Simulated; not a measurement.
A plane-wave DFT run (scalar-relativistic PAW potentials unless the input names others): input and command.

```yaml
crystal:
  lattice:
    - [-3.956244, 3.960347, -3.954745]
    - [3.951115, 3.960317, 3.959844]
    - [3.952187, -3.965446, -3.955787]
  atoms:
    - { symbol: Rh, position: [0.4987434635, 0.0014403204, 0.5105124572] }
    - { symbol: Rh, position: [0.5006114813, 0.750108425, 0.7418030963] }
    - { symbol: Rh, position: [0.9990238722, 0.498634609, 0.4905172398] }
    - { symbol: Rh, position: [0.5031848055, 0.2581624752, 0.2521829355] }
    - { symbol: Ir, position: [0.2492259698, 0.2426547451, 0.4989656326] }
    - { symbol: Ir, position: [0.7566558904, 0.7511908131, 0.5039835384] }
    - { symbol: Ir, position: [0.9992183627, 0.7520440842, 0.266050279] }
    - { symbol: Ir, position: [0.7430658066, 0.2506739105, 0.0010105854] }
    - { symbol: Pt, position: [0.2527254626, 0.9994708248, 0.7467579861] }
    - { symbol: Pt, position: [0.996942088, 0.2427828284, 0.7468299552] }
    - { symbol: Pt, position: [0.9977976163, 0.0020291363, 0.0023696371] }
    - { symbol: Pt, position: [0.5043411865, 0.4984856093, 0.9998811816] }
    - { symbol: Au, position: [0.7484546301, 0.4978077347, 0.7469693524] }
    - { symbol: Au, position: [0.74669121, 0.0023956801, 0.2507623564] }
    - { symbol: Au, position: [0.2516262422, 0.5015871065, 0.2544822161] }
    - { symbol: Au, position: [0.2493994039, 0.7525688302, 0.9996628] }
basis:
  ecutwfc: 420
  xc_grid: 4
kpoints:
  mp_grid: { grid: [5, 6, 6] }
hamiltonian:
  xc: pbe
scf:
  occupations: { method: gaussian, width: 0.1 }
  algorithm: density_mixing
output:
  forces: true
  eigenvalues: true
  stress: true
```

```bash
dft run input.yaml --threads 4 --pin off --max-ram 9216MiB --backend cpu --events-out ev --progress --plain --runs-dir out
```

Abridged log:
```
Pseudopotentials: kind: paw
Pseudopotential: Rh, paw, valence charge 17, recommended cutoff 420 eV (normal)
Pseudopotential: Ir, paw, valence charge 17, recommended cutoff 420 eV (normal)
Pseudopotential: Pt, paw, valence charge 18, recommended cutoff 420 eV (normal)
Pseudopotential: Au, paw, valence charge 19, recommended cutoff 420 eV (normal)
Functional definition: PBE
Crystal: 16 atoms, lattice volume = 247.597 Å³
Basis set: ecut = 420 eV, 4897 PW (Γ), exchange–correlation on 192×192×192 points (64 copies of the dense FFT grid, shifted against one another)
Bands: 171, of which v1, the nominal top of the filled ones, is band 142 counted from 1 (141 counted from 0)
Symmetry: 1 space group operations
Space group: P1 (ITA 1), of the structure as read, at distance tolerance 6.3e-5 Å
k-points: 92 of 180 (time reversal used)
Initial density: superposition of atomic densities (neutral atoms: chi_scale 0, normalization atom), corrected by the library's trained network
Initial wavefunctions: pseudopotential atomic-orbital guess
Functional: x = pbe(κ = 0.804, μ = 0.21951497), c = pbe(β = 0.06672455)
SCF iter   1: F=—  HF=-176039.105887 eV  |F-HF|=—  |Δ(HF+E_count)|=         —  Δρ=1.00e-2  dr2=3.65e-1  ethr=1.77e-3  ⟨swp⟩=4.6  Hψ=46736  notcnv=0  defer=895
SCF iter   2: F=—  HF=-176039.102175 eV  |F-HF|=—  |Δ(HF+E_count)|=   3.71e-3  Δρ=5.03e-3  dr2=1.09e-1  ethr=1.29e-4  ⟨swp⟩=1.0  Hψ=18124  notcnv=0  defer=933
SCF iter   3: F=—  HF=-176039.096523 eV  |F-HF|=—  |Δ(HF+E_count)|=   5.65e-3  Δρ=7.06e-4  dr2=3.66e-3  ethr=3.84e-5  ⟨swp⟩=1.0  Hψ=14053  notcnv=0  defer=933
SCF iter   4: F=—  HF=-176039.096112 eV  |F-HF|=—  |Δ(HF+E_count)|=   4.12e-4  Δρ=1.97e-4  dr2=2.59e-4  ethr=1.29e-6  ⟨swp⟩=2.6  Hψ=22755  notcnv=0  defer=933
SCF iter   5: F=—  HF=-176039.096083 eV  |F-HF|=—  |Δ(HF+E_count)|=   2.84e-5  Δρ=5.60e-5  dr2=1.78e-5  ethr=9.12e-8  ⟨swp⟩=2.1  Hψ=19956  notcnv=0  defer=933
SCF iter   6: F=—  HF=-176039.095487 eV  |F-HF|=—  |Δ(HF+E_count)|=   5.97e-4  Δρ=1.74e-5  dr2=1.31e-6  ethr=6.28e-9  ⟨swp⟩=2.0  Hψ=20720  notcnv=0  defer=933
SCF iter   7: F=-176039.095486 eV  HF=-176039.095486 eV  |F-HF|=3.52e-8  |Δ(HF+E_count)|=   1.21e-7  Δρ=4.81e-6  dr2=5.95e-8  ethr=3.52e-11  ⟨swp⟩=8.3  Hψ=74706  notcnv=0
SCF 1 converged in 7 iterations: F = -176039.095486 eV  dr2 = 5.95e-8
SCF converged after 7 iterations
Free energy (F): -176039.095486 eV
Harris-Foulkes:  -176039.095486 eV  (|F-HF|=3.52e-8)
Internal energy: -176038.952090 eV  (E = F + TS)
E sigma→0 (E₀):  -176039.023788 eV
Entropy (-TS):   -0.143397 eV (-8.962 meV/atom)
Fermi energy:    21.958287 eV
--- Forces (eV/Å), atoms counted from 1 ---
  atom   1  Rh     0.05748208    -0.02184395    -0.00298037
  atom   2  Rh     0.00290363     0.01420228     0.01763112
  atom   3  Rh     0.00169451     0.03470600     0.02595580
  atom   4  Rh     0.01786060     0.01399518     0.00038801
  atom   5  Ir    -0.02788955    -0.05515573    -0.03665656
  atom   6  Ir    -0.02649804     0.02132359    -0.05732524
  atom   7  Ir     0.08621361     0.00263114    -0.04395756
  atom   8  Ir    -0.02011124    -0.04330172     0.04429586
  atom   9  Pt    -0.07040460     0.03687726     0.02053561
  atom  10  Pt    -0.02771836     0.01653386     0.01461143
  atom  11  Pt     0.01757455    -0.01212221    -0.02719530
  atom  12  Pt    -0.03230462    -0.00257652     0.04022415
  atom  13  Au     0.01334740    -0.01658875     0.00023857
  atom  14  Au    -0.00416991     0.01399751    -0.00169519
  atom  15  Au     0.00504245    -0.00482796     0.00846504
  atom  16  Au     0.00691986     0.00216268    -0.00250488
--- Stress (GPa, compression-positive) ---
        0.139265      -0.075625      -0.013525
       -0.075625       0.196980       0.121111
       -0.013525       0.121109       0.155387
  P = ⅓ Tr σ = 0.1639 GPa (1.639 kbar)
```

Apart from outputs and empty bands, the input differs from a reference run on usual settings in scf.algorithm: not typed → "density_mixing"; basis.xc_grid: not typed → 4. The reference, at the same geometry (not necessarily relaxed), gave pressure 0.16 GPa, largest force 0.097 eV/Å, no gap on the mesh. This run converged in 7 SCF iterations (reference: 7) with an energy at zero smearing within 0.01 meV/atom of the reference's, pressure 0.16 GPa, largest force 0.097 eV/Å, no gap on the mesh.

It took 33 s on 4 threads of AMD EPYC 9R45 96-Core Processor (Zen 5) (shared host), peak memory 3.2 GiB.